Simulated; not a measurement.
The relaxed structure here is a generated cell of TaAs: the first start was made by placing the elements on the sites of a structure type, and the end was not matched to a known phase here, so it may be hypothetical. Known forms of TaAs include space group No. 109.

A relaxed structure of TaAs. Computed with PBEsol (plane waves to 420 eV, PAW, scalar-relativistic).

```
CELL_PARAMETERS angstrom
      3.37040     0.00000     0.00000
     -1.68520     2.91885     0.00000
      0.00000     0.00000     3.45660
ATOMIC_POSITIONS crystal
  Ta 0.00000 0.00000 0.00000
  As 0.66667 0.33333 0.50000
```

Find the space group and the Wyckoff positions (tolerance 0.01 Å).

Space group P-6m2 (No. 187); a = b = 3.3704 Å, c = 3.4566 Å, α = β = 90.00°, γ = 120.00°

```
atom  site  symmetry       x       y       z
----  ----  --------  ------  ------  ------
Ta      1a      -6m2  0.0000  0.0000  0.0000
As      1f      -6m2  0.6667  0.3333  0.5000
```

This is the AFLOW prototype AB_hP2_187_d_a (B_h, as in WC).

Give the shortest distances between elements (the closest pairs, up to four, under 3.6 Å).

As–Ta 2.60 Å; As–As 3.37 Å; Ta–Ta 3.37 Å.

```yaml
volume_per_atom: 17.00 Å³
density: 12.49 g/cm³
band_gap: no gap (metallic)
Density of states at the Fermi level: about 0.12 states/eV/atom (0.05 eV Fermi–Dirac broadening, 16×16×13 k-mesh)
```

No spin polarisation in the result.

The run could not lose the symmetry of its start, so the end can be a saddle point.

All atoms sit on sites fixed by symmetry, so only the cell could relax.
